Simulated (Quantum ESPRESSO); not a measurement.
**Electric field gradients in Cs4SO (changed cell)**

```xyz
6
Lattice="5.5480 0.0000 0.0000 -2.7740 4.8047 0.0000 0.0000 0.0000 8.3119" Properties=species:S:1:pos:R:3 pbc="T T T"
Cs     0.0000     0.0000     4.0932
Cs     0.0000     0.0000     0.0627
Cs     2.7740     1.6016     2.0780
Cs     0.0000     3.2031     6.2339
O      0.0000     3.2031     2.0780
S      2.7740     1.6016     6.2339
```
The cell was made here from a computed Materials Project entry: one of 2 S replaced by O, cell and atoms relaxed (PBE without dispersion, pw.x of a modified build of Quantum ESPRESSO, symmetry kept). The parent is Cs2S in P6₃/mmc; whether this form has been observed was not checked. The swapped cell is a model, not a known phase. Stability against distortions was not tested.

Convention: |Vzz| is the largest principal value, η_Q = (Vxx − Vyy)/Vzz, |C_Q| = |eQVzz/h|. Cores are frozen. Against all-electron runs on small test molecules, this scheme's |Vzz| missed by −2 to +6 % on O, −3 % on S. Cs had no test against all-electron runs. Spin–orbit coupling is left out, a limit on Cs. The structure is static (0 K, no zero-point motion).

Quadrupole moments taken as inputs (sizes, barn, from the tables of PySCF and pymatgen): ¹³³Cs 0.00343, ¹⁷O 0.0256, ³³S 0.0678.

What do the calculations give at each independent site (field gradients by PBE PAW (JTH datasets; density from pw.x of Quantum ESPRESSO, gradients reconstructed from it by a script), 22.5 Ha, k-mesh 5×5×3 through Γ)?


```tsv
site	site symmetry	Vzz (a.u.)	η_Q	∣C_Q∣ (MHz)
Cs1 (atoms 1, 2)	3m	0.504	0.00	0.41 (¹³³Cs)
Cs2 (atom 3)	-6m2	0.755	0.00	0.61 (¹³³Cs)
Cs3 (atom 4)	-6m2	1.278	0.00	1.03 (¹³³Cs)
O (atom 5)	-6m2	0.189	0.00	1.14 (¹⁷O)
S (atom 6)	-6m2	0.327	0.00	5.21 (³³S)
```
